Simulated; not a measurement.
SiGe (Pmma), relaxed and computed with several functionals (plane waves, PAW).

| functional | a (Å) | c (Å) | V (Å³/atom) | gap (eV) | ΔH_f (eV/atom) | B₀ by P(V) fit (GPa) | electron conductivity mass (mₑ) |
|---|---|---|---|---|---|---|---|
| PBE | 3.960 | 5.596 | 21.97 | 0.27 | 0.02 | 74.1 | 0.097 |
| r²SCAN | 3.923 | 5.543 | 21.36 | 0.58 | 0.01 | 84.4 | 0.42 |
| PBEsol | 3.920 | 5.534 | 21.29 | 0.27 | 0.01 | 81.0 | 0.41 |

Typed or built starts, not in the databases checked: SiGe, Pmma (Si on 2e, Ge on 2f). All cells were relaxed under the symmetry of their starts (and spin orders); stability against distortions was not tested throughout. Scalar-relativistic: spin–orbit coupling is off unless named, which matters more the heavier the elements.

Potentials: the later of the program's two PAW sets.

The program is a plane-wave DFT code.

Formation energies count from the lowest solids of the elements computed at the same level, not from gases.
